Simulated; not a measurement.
BAs:
```yaml
crystal:
  lattice:
    - [0.00000, 2.28538, 2.28538]
    - [2.28538, 0.00000, 2.28538]
    - [2.28538, 2.28538, 0.00000]
  atoms:
    - { symbol: B, position: [0.00000, 0.00000, 0.00000] }
    - { symbol: As, position: [0.50000, 0.50000, 0.50000] }
```

Relaxed with PBEsol. Special points in fractions of this cell's reciprocal vectors: Γ (0.000, 0.000, 0.000); X (0.500, 0.000, 0.500); U (0.625, 0.250, 0.625); K (0.375, 0.375, 0.750); L (0.500, 0.500, 0.500); W (0.500, 0.250, 0.750).

Task: List the band energies nearest the Fermi level at these points for DFT-PBEsol with PAW potentials.

Result: In eV from the Fermi level; about four levels below and three above (degenerate sets whole), none deeper than 8.9 eV; points with the same levels are listed once.

```csv
k,below,above
Γ,-0.01 -0.01 -0.01,3.87 7.85 7.85 7.85
X,-8.13 -3.84 -3.84 -3.28,3.54 10.85 10.85
U,-7.62 -7.32 -2.93 -0.52,7.24 7.57 9.84
L,–,1.06 1.06 1.36 1.36
W,-6.97 -6.56 -6.56,3.16 4.47 9.39 9.39
```

Space group Fm-3m (rock salt). The start of the workflow was typed in or built on a structure type; neither database checked (COD, Materials Project) lists it. It is not the phase usual at ambient conditions (space group No. 216). The cell was relaxed with PBEsol under the symmetry of its start. At this level the phase is dynamically unstable (imaginary phonons). Its formation energy is positive at this level, so the cell may be metastable or incomplete. Spin–orbit coupling is left out wherever it is not named.

Potentials: the earlier of the program's two PAW sets. The files were generated under PBE; for other functionals the program regenerates the frozen cores, and for LDA and PBEsol the local potential too.
